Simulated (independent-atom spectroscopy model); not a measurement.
**Hf₃Te₂: microprobe k-ratios**

Material: Hf₃Te₂, density 10.34 g/cm³ (from a DFT-relaxed cell). k-ratios are calculated against notional pure-element standards by Monte Carlo with 8000 tracks; absorption is included, secondary fluorescence is not, and H to Be give no line.

Beam 10 keV at normal incidence, take-off angle 40°.

| line | mass share (%) | k-ratio | k / mass fraction | escaping fraction | mean depth (nm) |
| --- | --- | --- | --- | --- | --- |
| Hf Mα | 67.7 | 0.613 | 0.91 | 0.78 | 93 |
| Te Lα | 32.3 | 0.319 | 0.99 | 0.91 | 75 |

Run: 0.40 s of CPU time on 1 thread of Intel(R) Xeon(R) Processor @ 2.60GHz (shared host), peak memory 0.87 GiB. The time includes the standards where they had not yet been cached.
